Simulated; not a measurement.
**Vacancy hop by nudged elastic band: Li2Ca**

input.yaml:

```yaml
crystal:
  lattice:
    - [0.0, 4.429082, 4.429082]
    - [4.429082, 0.0, 4.429082]
    - [8.858164, 8.858164, 0.0]
  atoms:
    - { symbol: Li, position: [0.62723746, 0.627384, 0.31137057] }
    - { symbol: Li, position: [0.1230634, 0.62413405, 0.31592985] }
    - { symbol: Li, position: [0.62155865, 0.62495998, 0.06350066] }
    - { symbol: Li, position: [0.62909331, 0.12472349, 0.31019713] }
    - { symbol: Ca, position: [0.24905649, 0.25096044, 0.12571834] }
    - { symbol: Li, position: [0.61911828, 0.63029786, 0.81264522] }
    - { symbol: Li, position: [0.11935391, 0.62730425, 0.81390463] }
    - { symbol: Li, position: [0.62627268, 0.62338431, 0.56327554] }
    - { symbol: Li, position: [0.62686826, 0.12942731, 0.81213656] }
    - { symbol: Ca, position: [-0.00447295, 0.00684171, 0.49942429] }
    - { symbol: Ca, position: [0.25406276, 0.24693668, 0.62389325] }
kpoints:
  mp_grid: { grid: [3, 3, 2] }
magnetization:
  spin_polarized: false
scf:
  occupations: { method: cold, width: 0.15 }
hamiltonian:
  pseudopotentials: { kind: paw }
  xc: pbe
basis:
  ecutwfc: 420
neb:
  images: 3
  relax_end_points: true
  climbing: true
  f_tol: 0.05
  max_iterations: 40
  order_check: false
  final_atoms:
    - { symbol: Li, position: [0.62723746, 0.627384, 0.31137057] }
    - { symbol: Li, position: [0.1230634, 0.62413405, 0.31592985] }
    - { symbol: Li, position: [0.62155865, 0.62495998, 0.06350066] }
    - { symbol: Li, position: [0.62909331, 0.12472349, 0.31019713] }
    - { symbol: Ca, position: [0.00365456, 0.9963352, 0.00021566] }
    - { symbol: Li, position: [0.61911828, 0.63029786, 0.81264522] }
    - { symbol: Li, position: [0.11935391, 0.62730425, 0.81390463] }
    - { symbol: Li, position: [0.62627268, 0.62338431, 0.56327554] }
    - { symbol: Li, position: [0.62686826, 0.12942731, 0.81213656] }
    - { symbol: Ca, position: [-0.00447295, 0.00684171, 0.49942429] }
    - { symbol: Ca, position: [0.25406276, 0.24693668, 0.62389325] }
```

Launch command:

```bash
dft run input.yaml --threads 4 --pin off --max-ram 8192MiB --backend cpu --events-out ev --progress --plain --runs-dir out
```

Origin of the cell: a database entry, scaled a little.

The cell is 1×1×2 cells of Li2Ca with one Ca taken out; atom 5 (Ca) hops into the empty site, 3.81 Å away before the end points are relaxed. All atoms were shaken by about 0.02 Å first.

Output (shortened):

```
Warning: neb: disabling space-group detection — the band's intermediate images generally break the endpoint symmetry, so no spatial operation reduces the k-mesh or symmetrises the density, ex […]
Pseudopotentials: kind: paw
Pseudopotential: Li, paw, valence charge 3, recommended cutoff 420 eV (normal), Li.paw
Pseudopotential: Ca, paw, valence charge 10, recommended cutoff 420 eV (normal), Ca.paw
Functional definition: PBE
  exchange = pbe_x(kappa = kappa, mu = beta*pi^2/3)
  correlation = pbe_c(beta = beta)
parallel-image band execution: 3 concurrent image workers
NEB image 0
Crystal: 11 atoms, lattice volume = 347.537 Å³
Basis set: ecut = 420 eV, 6905 PW (Γ), exchange–correlation on 90×90×180 points (8 copies of the dense FFT grid, shifted against one another)
Bands: 38, of which v1, the nominal top of the filled ones, is band 27 counted from 1 (26 counted from 0)
[… 6 lines left out …]
Initial density: superposition of atomic densities (neutral atoms: chi_scale 0, normalization atom), corrected by the library's trained network
Functional: x = pbe(κ = 0.804, μ = 0.219515), c = pbe(β = 0.066725)
SCF iter   1: F=—  HF=-7086.929633 eV  Δρ=1.29e-3  dr2=1.73e-2
SCF iter   2: F=—  HF=-7086.930807 eV  S|Δr|=    0.00e0  Δρ=8.06e-4  dr2=7.30e-3
SCF iter   3: F=—  HF=-7086.929696 eV  S|Δr|=    0.00e0  Δρ=2.14e-4  dr2=9.86e-4
[… 2 lines left out …]
SCF iter   6: F=—  HF=-7086.929612 eV  S|Δr|=    0.00e0  Δρ=1.33e-5  dr2=2.39e-6
SCF iter   7: F=—  HF=-7086.929612 eV  S|Δr|=    0.00e0  Δρ=4.79e-6  dr2=2.71e-7
SCF iter   8: F=-7086.929612 eV  HF=-7086.929612 eV  S|Δr|=    0.00e0  Δρ=1.78e-6  dr2=2.73e-8
NEB iter   1: max|band force component| = 2.038e-1 eV/Å  barrier→ = 0.5380 eV  barrier← = 0.5381 eV  CI = image 2  Δτ_max = 0.2000 Å  (44 SCF iters)
NEB iter   2: max|band force component| = 6.400e-2 eV/Å  barrier→ = 0.4077 eV  barrier← = 0.4078 eV  CI = image 2  Δτ_max = 0.0801 Å  (22 SCF iters)
NEB iter   3: max|band force component| = 3.102e-2 eV/Å  barrier→ = 0.3990 eV  barrier← = 0.3990 eV  CI = image 2  Δτ_max = 0.1029 Å  (21 SCF iters)
NEB iter   4: max|band force component| = 8.089e-2 eV/Å  barrier→ = 0.3942 eV  barrier← = 0.3942 eV  CI = image 2  Δτ_max = 0.1471 Å  (7 SCF iters)
NEB iter   5: max|band force component| = 1.564e-2 eV/Å  barrier→ = 0.3935 eV  barrier← = 0.3935 eV  CI = image 2  Δτ_max = 0.0000 Å  (20 SCF iters)
--- NEB band (5 images, 5 band iterations, 114 SCF iterations, 32 more in tests of the images' electronic states and relaxations of end points) ---
  forward barrier  = 0.393452 eV
  backward barrier = 0.393484 eV
  lagrangian_above_aufbau_ev (what the smearing adds, to first order; not taken off the barriers): saddle image -0.003171 eV, end points -0.005304 and -0.005422 eV
  climbing image's point = of an order that was not read
  energies are F+E_penalty+E_count in eV, relative to image 0
  image     s (Å)  Δ vs image 0  max|band force component| (eV/Å)
      0    0.0000      0.000000                                 —
      1    1.0313      0.169219                          1.564e-2
  *   2    2.0624      0.393452                          4.880e-3
      3    3.0924      0.169533                          1.532e-2
      4    4.1226     -0.000033                                 —
```

The converged band:

```
image  path over all atoms (Å)  ΔF (eV)  Ca x     y  z (Å)
    0                     0.00    0.000  2.19  2.18   2.25
    1                     1.03    0.169  2.75  1.67   2.76
    2                     2.06    0.393  3.33  1.11   3.33
    3                     3.09    0.170  3.91  0.54   3.89
    4                     4.12    0.000  4.46  0.03   4.40
```

Relaxed start, forces in eV/Å:

```xyz
11
Lattice="0.000 4.429 4.429 4.429 0.000 4.429 8.858 8.858 0.000" Properties=species:S:1:pos:R:3:forces:R:3 pbc="T T T" image=0
Li    5.581    5.576    5.471    0.000   -0.001   -0.001
Li    5.583    3.391    3.283    0.000   -0.002    0.001
Li    3.335    3.320    5.516   -0.003   -0.002    0.003
Li    3.390    5.573    3.284    0.001   -0.001    0.000
Ca    2.193    2.181    2.250   -0.002   -0.002    0.002
Li    9.939    9.919    5.594   -0.001    0.002   -0.001
Li    9.942    7.702    3.359   -0.001    0.001    0.003
Li    7.742    7.733    5.565    0.004    0.003   -0.004
Li    7.715    9.934    3.372    0.001   -0.001   -0.003
Ca    4.419    4.409    0.020   -0.001    0.001    0.000
Ca    6.687    6.678    2.182    0.002    0.002   -0.001
```

Highest image (2), forces in eV/Å:

```xyz
11
Lattice="0.000 4.429 4.429 4.429 0.000 4.429 8.858 8.858 0.000" Properties=species:S:1:pos:R:3:forces:R:3 pbc="T T T" image=2
Li    5.633    5.625    5.300    0.001   -0.002    0.001
Li    5.654    3.550    3.244    0.000    0.000    0.001
Li    3.329    3.320    5.539    0.000    0.003    0.003
Li    3.105    5.453    3.387   -0.001    0.000    0.000
Ca    3.329    1.107    3.325    0.000   -0.003   -0.003
Li    9.882    9.875    5.779    0.000    0.001   -0.001
Li    9.862    7.521    3.406    0.000    0.000   -0.002
Li    7.758    7.750    5.539    0.000    0.000    0.000
Li    7.982   10.046    3.263    0.001    0.000    0.000
Ca    4.378    4.321    0.111   -0.005    0.000    0.000
Ca    6.709    6.749    2.109    0.005    0.000    0.000
```

Relaxed end, forces in eV/Å:

```xyz
11
Lattice="0.000 4.429 4.429 4.429 0.000 4.429 8.858 8.858 0.000" Properties=species:S:1:pos:R:3:forces:R:3 pbc="T T T" image=4
Li    5.579    5.575    5.487    0.001    0.000    0.000
Li    5.577    3.370    3.285   -0.001   -0.002    0.001
Li    3.322    3.317    5.554    0.002    0.002    0.000
Li    3.374    5.567    3.286   -0.001    0.001   -0.001
Ca    4.462    0.029    4.395    0.003    0.002   -0.001
Li    9.931    9.923    5.611    0.001    0.002    0.000
Li    9.934    7.685    3.364   -0.001    0.001    0.001
Li    7.773    7.766    5.515   -0.003   -0.003    0.003
Li    7.694    9.928    3.367    0.000    0.000   -0.001
Ca    4.400    4.394    0.042   -0.002   -0.002    0.000
Ca    6.668    6.662    2.202    0.001   -0.001    0.000
```

Barrier of this path: 0.39 eV forwards, 0.39 eV backwards, after 5 band iterations.

Caveats: the k mesh is coarse if the cell is a metal; a small cell with a neutral vacancy and no spin, whose shape can make like sites unlike; the cell is held at a rescaled volume, and strain moves barriers; the hop was drawn among near neighbours and need not be the easiest path; few images and a loose tolerance, and neither the top nor the ends were tested for their order.

Time: 74 s on 4 threads of Arm Neoverse V1 (shared host), peak memory 1.2 GiB, from the program's own first density.
